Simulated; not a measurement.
GdCu5:
```xyz
6
Lattice="5.0222 0.0000 0.0000 -2.5111 4.3494 0.0000 0.0000 0.0000 4.0326" Properties=species:S:1:pos:R:3 pbc="T T T"
Cu     2.5111     0.0000     2.0163
Cu     1.2556     2.1747     2.0163
Cu    -1.2556     2.1747     2.0163
Cu     0.0000     2.8996     0.0000
Cu     2.5111     1.4498     0.0000
Gd     0.0000     0.0000     0.0000
```
Starting moments (μB, in the order of the atoms Cu Cu Cu Cu Cu Gd): 0.0 0.0 0.0 0.0 0.0 7.4.

Relaxed with r²SCAN.

Which orbitals make up the states near the Fermi level in plane-wave PAW r²SCAN?

Within 0.5 eV of the Fermi level: Gd 5d 36 %, Cu 3d 22 %, Cu 4s 19 %, outside the projected shells 18 %. Projections are on Löwdin-orthogonalised atomic valence shells; empty p or d shells of many metals are not among them.

Tabulate the density of states.

States/eV per cell of 6 atoms, in 0.25 eV bins, energy from the Fermi level.

```csv
E (eV),total,Cu 3d,Gd 4f,Gd 5d
-7.85,0.58,0.03,0.00,0.01
-7.60,0.69,0.04,0.00,0.02
-7.35,0.88,0.07,0.00,0.03
-7.10,1.08,0.11,0.00,0.05
-6.85,1.01,0.12,0.00,0.06
-6.60,0.99,0.13,0.00,0.09
-6.35,1.40,0.22,0.01,0.18
-6.10,1.58,0.31,0.02,0.24
-5.85,1.62,0.38,0.11,0.23
-5.60,27.95,1.04,25.77,0.24
-5.35,3.69,1.12,1.36,0.30
-5.10,3.15,2.18,0.15,0.19
-4.85,4.10,2.85,0.08,0.26
-4.60,10.15,8.08,0.18,0.45
-4.35,13.81,12.12,0.11,0.46
-4.10,17.51,16.16,0.07,0.49
-3.85,19.19,18.14,0.07,0.35
-3.60,19.16,17.91,0.05,0.44
-3.35,18.49,17.08,0.03,0.36
-3.10,12.55,11.48,0.02,0.37
-2.85,18.12,17.26,0.03,0.37
-2.60,31.24,30.22,0.05,0.39
-2.35,16.33,15.53,0.02,0.23
-2.10,9.80,9.13,0.01,0.17
-1.85,8.07,7.39,0.01,0.14
-1.60,2.17,1.28,0.01,0.17
-1.35,1.97,0.94,0.01,0.23
-1.10,1.91,0.77,0.01,0.31
-0.85,1.83,0.64,0.01,0.37
-0.60,2.26,0.68,0.01,0.57
-0.35,2.55,0.68,0.02,0.72
-0.10,3.29,0.79,0.03,1.10
0.15,3.23,0.66,0.05,1.25
0.40,3.13,0.50,0.08,1.34
0.65,3.33,0.44,0.16,1.44
0.90,2.97,0.33,0.31,1.20
1.15,2.84,0.25,0.64,1.02
1.40,4.80,0.27,2.32,1.15
1.65,22.16,0.29,20.05,0.98
1.90,4.70,0.18,2.66,1.06
2.15,2.95,0.17,0.73,1.09
2.40,2.50,0.18,0.22,1.35
2.65,2.34,0.16,0.09,1.42
2.90,1.25,0.08,0.03,0.78
3.15,1.63,0.10,0.03,1.05
3.40,2.21,0.13,0.03,1.42
3.65,1.90,0.09,0.01,1.12
3.90,1.94,0.08,0.01,1.07
4.15,2.04,0.08,0.01,1.11
4.40,1.95,0.07,0.01,1.03
4.65,2.08,0.06,0.01,1.01
```

Space group P6/mmm. The workflow started from an entry of the Crystallography Open Database (COD). Whether it is the stable phase at ambient conditions was not checked. The r²SCAN relaxation kept the symmetry of its start; whether a distortion lowers the energy is not shown. Spin order of the final state: ferromagnetic, the only order run, not a proven ground state. Caveat: open 4f shells can settle in a state that is not the lowest. Other orbital occupations within this spin state were not tried. No Hubbard U is applied. Scalar-relativistic: spin–orbit coupling is off unless named, which matters more the heavier the elements.

Potentials: the later of the program's two PAW sets.
